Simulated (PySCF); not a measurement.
**Data sheet of the cation C2H2F⁺ (SMILES C=[C+]F, charge +1, singlet)**

```tsv
quantity	value	level	conditions
highest occupied level	-16.12 eV	B3LYP/def2-TZVPD, PySCF	[1]
highest occupied level	-14.96 eV	PBE/def2-TZVPD, PySCF	[1]
mean static polarisability	20.6 bohr³	B3LYP/def2-TZVPD, PySCF	[1]
mean static polarisability	21.0 bohr³	PBE/def2-TZVPD, PySCF	[1]
orbital gap	5.49 eV	B3LYP/def2-TZVPD, PySCF	[1]
orbital gap	3.44 eV	PBE/def2-TZVPD, PySCF	[1]
```

[1] gas phase, geometry PBE-D3(BJ)/def2-TZVP.

Read each number with its level of theory.
